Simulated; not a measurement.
CaO:
```yaml
crystal:
  lattice:
    - [2.88812, 0.00000, 0.00000]
    - [0.00000, 2.88812, 0.00000]
    - [0.00000, 0.00000, 2.88812]
  atoms:
    - { symbol: Ca, position: [0.00000, 0.00000, 0.00000] }
    - { symbol: O, position: [0.50000, 0.50000, 0.50000] }
```

Tensor components refer to the Cartesian frame of this cell.

### Question
Give the high-frequency dielectric tensor and the Born effective charge tensors of the independent atoms from DFPT, DFT-PBEsol with PAW potentials.

### Answer

ε∞:
```
4.58  0.00  0.00
0.00  4.58  0.00
0.00  0.00  4.58
```
Z* of atom 1 (Ca), rows: field, columns: displacement, in e:
```
2.55  0.00  0.00
0.00  2.55  0.00
0.00  0.00  2.55
```
Z* of atom 2 (O), rows: field, columns: displacement, in e:
```
-2.55   0.00   0.00
 0.00  -2.55   0.00
 0.00   0.00  -2.55
```

Space group Pm-3m (CsCl type). This is a known high-pressure phase of the composition, computed here at zero pressure and temperature. Symmetry was held in the PBEsol relaxation. At this level the phase is dynamically unstable (imaginary phonons).

Potentials: the earlier of the program's two PAW sets. The files were generated under PBE; for other functionals the program regenerates the frozen cores, and for LDA and PBEsol the local potential too.
